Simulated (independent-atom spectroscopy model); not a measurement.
Calculated thin-foil intensities (RBEB ionisation, xraylib yields and rates) for an ideal detector. Only a fixed set of main lines is modelled (Kα, Kβ; from Sc Lℓ, Lη, Lα, Lβ1-4,6,15, Lγ1-3; from Gd Mα and Mβ, which are rough), and Siegbahn partners within 80 eV are merged at their weighted mean. Lines under 0.5 % are left out. Conditions: 80 keV beam, spectrum up to 10 keV.

**Question.** Every element of the compound shows at least one peak. Which elements are present, and in what ratio?

| energy (keV) | relative intensity |
| --- | --- |
| 1.293 | 4.3 |
| 1.339 | 1.6 |
| 1.481 | 100.0 |
| 1.523 | 0.50 |
| 1.526 | 42.9 |
| 1.598 | 5.8 |
| 1.686 | 0.77 |
| 1.922 | 19.7 |
| 1.996 | 8.4 |
| 2.068 | 1.2 |
| 3.954 | 0.62 |
| 4.465 | 16.1 |
| 4.827 | 7.1 |
| 4.897 | 2.8 |
| 5.157 | 2.5 |
| 5.531 | 1.1 |
| 5.804 | 0.64 |

In this model the signal per atom, relative to the largest, is 1.00 for the peak at 1.481, 0.985 for the peak at 1.922, 0.805 for the peak at 4.465.

**Answer.** BaYBr₅. Assignments: 1.293 Br Lℓ, 1.339 Br Lη, 1.481 Br Lα1,2, 1.523 Br Lβ6, 1.526 Br Lβ1, 1.598 Br Lβ3,4, 1.686 Y Lℓ, 1.922 Y Lα1,2, 1.996 Y Lβ1, 2.068 Y Lβ3,4, 3.954 Ba Lℓ, 4.465 Ba Lα1,2, 4.827 Ba Lβ1, 4.897 Ba Lβ3,4, 5.157 Ba Lβ2,15, 5.531 Ba Lγ1, 5.804 Ba Lγ2,3. Intensity over signal per atom gives Br 100.0/1.00 ≈ 100, Y 19.7/0.985 ≈ 20, Ba 16.1/0.805 ≈ 20, in the ratio 5 : 1 : 1.
